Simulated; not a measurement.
# Formation energy of RaSi2 (space group P-3m1, from a cell of BaSi2)

Method: PBE, scalar-relativistic; no spin polarisation; PAW, 600 eV, Γ-centred 10×10×6 mesh, 0.05 eV Gaussian smearing; PAW files: the program's generated set soft_2.

The start was a prototype's sites filled with these elements, not a measured cell.

The structure is trigonal, space group P-3m1 (No. 164). The conventional cell has a = 4.100 Å, b = 4.100 Å, c = 5.608 Å, α = 90.00°, β = 90.00°, γ = 120.00°. Ra (site symmetry -3m) has 6 Si at 3.40 Å as nearest neighbours. Si (site symmetry 3m) is surrounded by 3 Si at 2.48 Å. (Neighbours are counted to 15 % beyond the shortest distance.)

The elements were computed in their standard states with the same datasets, cutoff and functional (metals past bismuth relaxed, though not below 94.5 % of their measured volumes, the rest of the way estimated from pressure and bulk modulus). Absolute energies hang on the potentials; compare differences alone.

Energy of the relaxed cell (3 atoms, smearing extrapolated to zero): -16630.493 eV. Elements, in eV/atom: Ra -15358.192, Si -635.810.

Problem. What is the formation energy?

Solution. [-16630.493 − (1 × -15358.192 + 2 × -635.810)] / 3 = -0.23 eV/atom, or -22 kJ per mole of atoms.

The value is for 0 K, without zero-point energy. A negative value shows stability against the elements alone, not against other compounds or structures.

These numbers lack spin–orbit coupling.

Wall-clock times with 3 atoms in the input, where recorded: PBE fixed-volume relaxation (7 runs), 16 to 30 s each; PBE single point, 52 s. They ran on 2 threads (processor not recorded). Launch command: `dft run input.yaml --threads 2 --pin off --max-ram 3072MiB --backend cpu --events-out ev --progress --plain --runs-dir out`. Each time covers all that its run computed. The program was a development build.
